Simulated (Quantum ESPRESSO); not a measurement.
Quadrupole interaction in Cs2HfF6 (changed cell)

```yaml
crystal:
  lattice:
    - [6.36074, 0.00000, 0.00000]
    - [-3.18037, 5.50856, 0.00000]
    - [0.00000, 0.00000, 4.97032]
  atoms:
    - { symbol: Cs, position: [0.33333, 0.66667, 0.68743] }
    - { symbol: Cs, position: [0.66667, 0.33333, 0.31257] }
    - { symbol: Hf, position: [0.00000, 0.00000, 0.00000] }
    - { symbol: F, position: [0.84893, 0.15107, 0.77847] }
    - { symbol: F, position: [0.15107, 0.84893, 0.22153] }
    - { symbol: F, position: [0.84893, 0.69786, 0.77847] }
    - { symbol: F, position: [0.15107, 0.30214, 0.22153] }
    - { symbol: F, position: [0.30214, 0.15107, 0.77847] }
    - { symbol: F, position: [0.69786, 0.84893, 0.22153] }
```
The cell was made here from a computed Materials Project entry: Cs1 and its equivalents moved by 0.04 Å along (0.00, 0.00, -1.00), space group kept. The parent is Cs2HfF6 in P-3m1; whether this form has been observed was not checked. Stability against distortions was not tested. The run has no spin polarisation.

Principal values are ordered |Vxx| ≤ |Vyy| ≤ |Vzz|, η = (Vxx − Vyy)/Vzz, and C_Q = eQVzz/h is given by its size. Cores are frozen. Against all-electron runs on small test molecules, this scheme's |Vzz| missed by −6 to +4 % (−29 % in KF) on F. Cs, Hf had no test against all-electron runs. Spin–orbit coupling is left out, a limit on Cs, Hf.

Quadrupole moments taken as inputs (sizes, barn, from the tables of PySCF and pymatgen): ¹³³Cs 0.00343, ¹⁷⁷Hf 3.37.

Question: What do the calculations give at each independent site (field gradients by a PBE PAW density (pw.x of a modified build of Quantum ESPRESSO, JTH datasets) with the all-electron reconstruction of Petrilli and co-workers, 22.5 Ha, k-mesh 4×4×5 through Γ)?

Answer: 
```tsv
site	site symmetry	Vzz (10²¹ V/m²)	η_Q	∣C_Q∣ (MHz)
Cs (atoms 1, 2)	3m	-0.95	0.00	0.079 (¹³³Cs)
Hf (atom 3)	-3m	8.91	0.00	726 (¹⁷⁷Hf)
F (atoms 4, 5, 6, 7, 8, 9)	m	2.52	0.30	–
```
